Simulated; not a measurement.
Computed with an electronic-structure code, DFT PBE, scalar-relativistic, plane waves, PAW. Cutoff 420 eV, Γ-centred meshes of about 0.25 Å⁻¹ or finer for metals and 0.3 Å⁻¹ for insulators (2π included), Gaussian smearing. No spin polarisation.

A search for ScGa₂As₃ relaxed 20 candidates briefly (structure types from databases with the species swapped, cells proposed by chemical analogy and random cells on Wyckoff sites, of up to 12 atoms) and refined the best few, then tested the leader with random kicks.

Energies over the elements count from the elements' standard structures at the same level, with no fitted energy shifts.

Question: What is the best cell found for ScGa₂As₃?

Answer: Space group Cmc2_1 (No. 36), orthorhombic, a = 12.609 Å, b = 7.276 Å, c = 6.652 Å. Sc has 4 As at 2.66 Å; around Ga lie 4 As at 2.49–2.52 Å; As on a site of symmetry 1 has 3 Ga at 2.49 Å and 1 Sc at 2.66 Å; As on a site of symmetry m is surrounded by 2 Ga at 2.52 Å and 2 Sc at 2.66 Å. It came from a cell proposed by chemical analogy (Cmc2_1). The next of the refined candidates lies 5 meV/atom higher, a margin that mesh noise or the functional's error could turn. Its energy over the elements is −0.476 eV/atom, and it has a gap of 1.30 eV on the mesh. Its phonons weren't computed. With its atoms moved at random it came back.

```cif
data_structure
_symmetry_space_group_name_H-M 'P 1'
_symmetry_Int_Tables_number 1
_cell_length_a 7.2788
_cell_length_b 7.2788
_cell_length_c 6.6523
_cell_angle_alpha 90.000
_cell_angle_beta 90.000
_cell_angle_gamma 59.978
_cell_volume 305.16
loop_
_atom_site_label
_atom_site_type_symbol
_atom_site_fract_x
_atom_site_fract_y
_atom_site_fract_z
_atom_site_occupancy
Sc1 Sc 0.16652 0.83348 0.99297 1
Sc2 Sc 0.83348 0.16652 0.49297 1
Ga1 Ga 0.49294 0.16680 0.00283 1
Ga2 Ga 0.83320 0.50706 0.00283 1
Ga3 Ga 0.16680 0.49294 0.50283 1
Ga4 Ga 0.50706 0.83320 0.50283 1
As1 As 0.51634 0.83391 0.87684 1
As2 As 0.16609 0.48366 0.87684 1
As3 As 0.81300 0.18701 0.89269 1
As4 As 0.83391 0.51634 0.37684 1
As5 As 0.48366 0.16609 0.37684 1
As6 As 0.18701 0.81300 0.39269 1
```

It is the lowest that this search found, not a proven ground state; larger cells weren't tried, and a mixture of other phases may lie lower. Kohn–Sham gaps at this level usually fall short of measured ones. The reference form of As is held partly by dispersion forces, which this level lacks. The runs of the search kept here took about 170 CPU minutes on Intel(R) Xeon(R) Platinum 8488C (Sapphire Rapids), a shared host. Some candidate types were left out of the draw beforehand, so a known form may be missing.
